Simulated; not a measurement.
AlCr$_{2}$C:
```cif
data_C2Al2Cr4
_chemical_formula_sum 'Al2 Cr4 C2'
_space_group_name_H-M_alt 'P 1'
_space_group_IT_number 1
_cell_length_a 2.84015
_cell_length_b 2.84015
_cell_length_c 12.70434
_cell_angle_alpha 90.000
_cell_angle_beta 90.000
_cell_angle_gamma 120.000
loop_
_space_group_symop_operation_xyz
  'x, y, z'
loop_
_atom_site_label
_atom_site_type_symbol
_atom_site_fract_x
_atom_site_fract_y
_atom_site_fract_z
_atom_site_occupancy
Al1 Al 0.66667 0.33333 0.25000 1
Al2 Al 0.33333 0.66667 0.75000 1
Cr1 Cr 0.33333 0.66667 0.41575 1
Cr2 Cr 0.66667 0.33333 0.58425 1
Cr3 Cr 0.66667 0.33333 0.91575 1
Cr4 Cr 0.33333 0.66667 0.08425 1
C1 C 0.00000 0.00000 0.50000 1
C2 C 0.00000 0.00000 0.00000 1
```

Relaxed with PBE.

Question: Decompose the optical modes at the zone centre into irreducible representations, and say which are infrared and Raman allowed.

Answer: Point group 6/mmm: Γ_opt = A1g + 2A2u + 2B1g + 2B2u + E1g + 2E1u + 2E2g + 2E2u. Infrared: A2u, E1u. Raman: A1g, E1g, E2g.

Question: Assign frequencies (DFPT, PBE in a plane-wave PAW code).

Answer: E2u 97, E2g 158, B2u 164, E1u 185, E1g 259, B1g 262, E2g 264, A2u 340, A1g 353, B1g 377, E1u 668, B2u 669, A2u 669, E2u 670 cm⁻¹.

Subscripts of B labels follow the axes of the standard setting.

Space group P6_3/mmc. The PBE relaxation kept the symmetry of its start. No spin polarisation was allowed. As this level gives no gap, phonon frequencies hold no LO–TO term and depend on the k-mesh and smearing (Fermi–Dirac, 0.1 eV here).

Potentials: the later of the program's two PAW sets.
